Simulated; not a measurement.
A geometry of SnO2 away from equilibrium: the start of the relaxation of a generated cell, SnO2 built in the baddeleyite structure type. Computed with PBE (plane waves to 420 eV, PAW, scalar-relativistic). Γ-centred k-mesh 4×4×4 on the run's cell (coarser than for final values), Fermi–Dirac smearing 0.05 eV.

```xyz
12
Lattice="5.1643 0.0000 0.0000 0.0000 5.2256 0.0000 -0.8552 0.0000 5.2625" Properties=species:S:1:pos:R:3 pbc="T T T"
Sn     1.2441     0.2064     1.0962
Sn     3.4926     2.8192     1.5351
Sn     3.0650     5.0191     4.1663
Sn     0.8165     2.4064     3.7274
O      0.0667     1.7333     1.8140
O      4.6700     4.3461     0.8173
O      4.2424     3.4922     3.4485
O     -0.3609     0.8795     4.4452
O      1.9121     3.9552     2.5218
O      2.8246     1.3424     0.1095
O      2.3971     1.2703     2.7407
O      1.4845     3.8831     5.1530
```

What forces act on the atoms (eV/Å)?


| atom | Fx | Fy | Fz |
|---|---|---|---|
| Sn1 | -0.66 | -0.17 | -0.48 |
| Sn2 | 0.66 | -0.17 | 0.48 |
| Sn3 | 0.66 | 0.17 | 0.48 |
| Sn4 | -0.66 | 0.17 | -0.48 |
| O5 | 0.27 | 0.12 | 0.34 |
| O6 | -0.27 | 0.12 | -0.34 |
| O7 | -0.27 | -0.12 | -0.34 |
| O8 | 0.27 | -0.12 | 0.34 |
| O9 | -0.04 | 0.04 | -0.16 |
| O10 | 0.04 | 0.04 | 0.16 |
| O11 | 0.04 | -0.04 | 0.16 |
| O12 | -0.04 | -0.04 | -0.16 |

What is the pressure?

+0.7 GPa, compression positive.

How much energy per atom can still be gained by relaxing?

0.13 eV/atom; the path ends in Pbcn (No. 60).

No spin polarisation in the result.

The run could not lose the symmetry of its start; a randomly shaken copy of 12 atoms returns to this structure.

The first start was generated by placing the elements on the sites of a structure type. Materials Project lists a structure of SnO2 in the same space group, Pbcn (No. 60); the sites were not compared with it, nor with measured phases. Known forms of SnO2 include space group No. 136.
